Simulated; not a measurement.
**Equation of state of ScAu**

```xyz
2
Lattice="3.3905 0.0000 0.0000 0.0000 3.3905 0.0000 0.0000 0.0000 3.3905" Properties=species:S:1:pos:R:3 pbc="T T T"
Sc    1.6952    1.6952    1.6952
Au    0.0000    0.0000    0.0000
```

The cell is the one relaxed in the Materials Project (mp-11256), not relaxed further here; entries there can be hypothetical.

No spin–orbit coupling, which matters for the heavy atoms here.

Levels of theory: DFT, r2SCAN, all-electron LAPW, scalar-relativistic; DFT, r2SCAN, PAW with the program's default frozen-core files, scalar-relativistic.

For LAPW: a Γ-centred 12×12×12 k mesh, Fermi–Dirac smearing of 0.08 eV, basis error target 0.25 meV/atom, no spin polarisation. PAW takes a cutoff of 500 eV at this cell (files made with PBE, cores remade for this functional). The runs share mesh, smearing and spin set-up. Plane-wave (PAW) pressures include the program's estimate of the Pulay term.

The cell above is scaled evenly, with fractional coordinates and shape held.

Task: Estimate the equilibrium volume and bulk modulus that LAPW (all electrons) gives for this fixed shape.

Result: V0 = 19.38 Å³/atom, B0 = 116 GPa, B0′ = 4.6, from a third-order Birch–Murnaghan fit to these pressures:
| V/V(cell) | V (Å³/atom) | P, LAPW (GPa) | P, PAW (GPa) | free energy over the lowest listed, PAW (meV/atom) |
| --- | --- | --- | --- | --- |
| 0.9600 | 18.708 | 4.43 | 4.46 | 8.9 |
| 0.9800 | 19.098 | 1.75 | 1.79 | 1.4 |
| 1.0000 | 19.487 | -0.64 | -0.61 | 0.0 |
| 1.0200 | 19.877 | -2.78 | -2.75 | 4.1 |
| 1.0400 | 20.267 | -4.69 | -4.66 | 13.2 |

PAW's V0 lies 0.03 % from the all-electron value and its B0 -0.1 %. Symmetry fixes shape and coordinates here, so this is the relaxed modulus.

Cost: 10 timed runs behind this (inputs of 2 atoms) took 19 to 99 s of wall time each (median 57 s), on one thread of Arm Neoverse N1. Launch command: `dft run input.yaml --threads 1 --pin off --max-ram 2048MiB --backend cpu --events-out ev --progress --plain --runs-dir out`. The hosts were shared, and the program was a development build.
